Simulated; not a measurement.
P₂Ru:
```cif
data_P4Ru2
_chemical_formula_sum 'Ru2 P4'
_space_group_name_H-M_alt 'Pnnm'
_space_group_IT_number 58
_space_group_name_Hall '-P 2 2n'
_cell_length_a 5.14035
_cell_length_b 5.92163
_cell_length_c 2.90014
_cell_angle_alpha 90.000
_cell_angle_beta 90.000
_cell_angle_gamma 90.000
loop_
_atom_site_label
_atom_site_type_symbol
_atom_site_symmetry_multiplicity
_atom_site_Wyckoff_symbol
_atom_site_fract_x
_atom_site_fract_y
_atom_site_fract_z
_atom_site_occupancy
Ru1 Ru 2 a 0.00000 0.00000 0.00000 1
P1 P 4 g 0.16237 0.37254 0.00000 1
```

Relaxed at zero pressure with the unnamed program at the PBE level (PAW).

The volume is raised by 9 % and shape and atoms relax at that volume. What pressure results, and how do the axes share the change?

-13.1 GPa; a 2.1 %, b 2.5 %, c 4.1 %; the energy rises by 59 meV/atom.

Give the new structure.


Space group Pnnm (No. 58); a = 5.2494 Å, b = 6.0710 Å, c = 3.0193 Å, α = β = γ = 90.00°

```csv
atom,site,symmetry,x,y,z
Ru,2a,..2/m,0.0000,0.0000,0.0000
P,4g,..m,0.1649,0.3733,0.0000
```

The phase is kept; no other phase was compared at this pressure.

The workflow started from an entry of the Crystallography Open Database (COD). Its standing as an ambient phase is unchecked. The PBE relaxation kept the symmetry of its start; its stability against distortions is not shown here. No spin polarisation was allowed.

Potentials: the later of the program's two PAW sets.
